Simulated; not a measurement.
A short materials screen. In a very short channel light carriers are fast but leak by tunnelling from source to drain; heavy ones do the reverse.

monolayer MoS2 (P-6m2) serves as the reference. Channel length 10 nm, a square barrier of 0.4 eV, transport along x; k_BT = 0.02585 eV.

Computed with a plane-wave PAW program. gap, electron mass along x, electron mass along y, hole mass along x: HSE06, full bands of the free sheet, 300 K. Band-transport values of all rows: cell and atoms relaxed with PBE.

Runs started from generated or typed cells of the structure named: monolayer MoS2 (P-6m2); monolayer ZrSe2 (P-3m1); monolayer WTe2 (P-6m2); monolayer PbI2 (P-3m1); monolayer P (Pmna). Spin–orbit coupling is left out unless named; no shift is given for monolayer MoS2 (P-6m2), monolayer ZrSe2 (P-3m1), monolayer WTe2 (P-6m2), monolayer PbI2 (P-3m1).

```
crystal                            E_g (eV)  electron mass along x (mₑ)  electron mass along y (mₑ)  hole mass along x (mₑ)
---------------------------------  --------  --------------------------  --------------------------  ----------------------
monolayer MoS2 (P-6m2), reference      2.13                        0.41                        0.41                    0.68
monolayer ZrSe2 (P-3m1)                1.16                        0.39                        0.39                    0.25
monolayer WTe2 (P-6m2)                 1.47                        0.31                        0.31                    0.44
monolayer PbI2 (P-3m1)                 3.26                        0.30                        0.30                     1.4
monolayer P (Pmna)                     1.58                        0.18                         1.1                    0.17
```

Working rules: v = √(2k_BT/πm) = 0.538×10⁷ cm/s/√m; attenuation = 0.8686 × 5.123 nm⁻¹ × √(mφ) × L; anisotropy = m_y/m_x (over 1 adds states across the channel). The masses are conductivity masses averaged over all valleys, and the rules treat each as one simple band. Threefold symmetry then forces 1.00 even where single valleys are strongly anisotropic, as at the M points of ZrSe2, whose velocity and attenuation are therefore only rough.

Q: From the table, find injection velocity, tunnelling attenuation and mass anisotropy for monolayer WTe2 (P-6m2).

A: 
1. v = 0.538/√0.31 = 0.97 × 10⁷ cm/s
2. tunnelling attenuation: 0.8686 × 5.123 × √(0.31 × 0.4) × 10 = 15.7 decades
3. mass anisotropy: 0.31/0.31 = 1.00

Q: Rank all rows by injection velocity, highest first.

A: The same steps for every row:

| crystal | injection velocity (10⁷ cm/s) | tunnelling attenuation (decades) | mass anisotropy |
|---|---|---|---|
| monolayer MoS2 (P-6m2), reference | 0.84 | 18.0 | 1.00 |
| monolayer ZrSe2 (P-3m1) | 0.86 | 17.6 | 1.00 |
| monolayer WTe2 (P-6m2) | 0.97 | 15.7 | 1.00 |
| monolayer PbI2 (P-3m1) | 0.98 | 15.4 | 1.00 |
| monolayer P (Pmna) | 1.27 | 11.9 | 6.11 |

Ranking by injection velocity, highest first: monolayer P (Pmna) (1.27 ± 0.076), monolayer PbI2 (P-3m1) (0.98 ± 0.059) ≈ monolayer WTe2 (P-6m2) (0.97 ± 0.058), monolayer ZrSe2 (P-3m1) (0.86 ± 0.052) ≈ monolayer MoS2 (P-6m2) (0.84 ± 0.050). The ± follows from allowances picked for this note (electron mass along x 12 %), carried to first order and added in quadrature; ≈ joins neighbours closer than their two ± added in quadrature. 3 of the 4 others clearly beat the reference on this figure.

Gaps of free sheets are far larger in many-body theory, and substrates screen them again. Contacts, which limit most such devices, are not treated. Rows are free-standing perfect sheets; whether each has been made was not checked. WTe2 is shown in the 2H form, while its stable sheet is the distorted 1T′ form. Rows were sampled with a lean to familiar crystals, related or not, whatever their agreement with measurement; tables with many equal figures were not kept. Limits of the draw: gap over 0.4 eV, mass under 3 mₑ. As a rule kept out of such tables: 4f compounds, open-shell compounds run without a Hubbard term, cells found unstable in the tests at hand, cells close to a higher symmetry, and runs set to a pressure or over 12 % in volume from the crystal's fullest run.
